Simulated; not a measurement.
C (Fd-3m), relaxed with r²SCAN (plane waves, PAW): a = 9.5878 Å, b = 9.5878 Å, c = 9.5878 Å, α = 90.00°, β = 90.00°, γ = 90.00°.

- gap (eV): 5.12
- B₀ by P(V) fit (GPa): 87.3
- electron conductivity mass (mₑ): 2.4

**Question.** The same phase is relaxed and computed with PBE in the same code. What are the cell and these values now?

**Answer.** a = b = c = 9.6338 Å, α = β = γ = 90.00°.

- gap (eV): 4.67
- B₀ by P(V) fit (GPa): 83.6
- electron conductivity mass (mₑ): 2.6

Built on a structure type that need not be the filed one of that space group: C, Fd-3m (C on 8b, C on 32e). Not the usual ambient phase: C, Fd-3m (C on 8b, C on 32e). All cells were relaxed under the symmetry of their starts (and spin orders); stability against distortions was not tested throughout.

Potentials: the earlier of the program's two PAW sets. The files were generated under PBE; for other functionals the program regenerates the frozen cores, and for LDA and PBEsol the local potential too.

The program is a plane-wave DFT code.
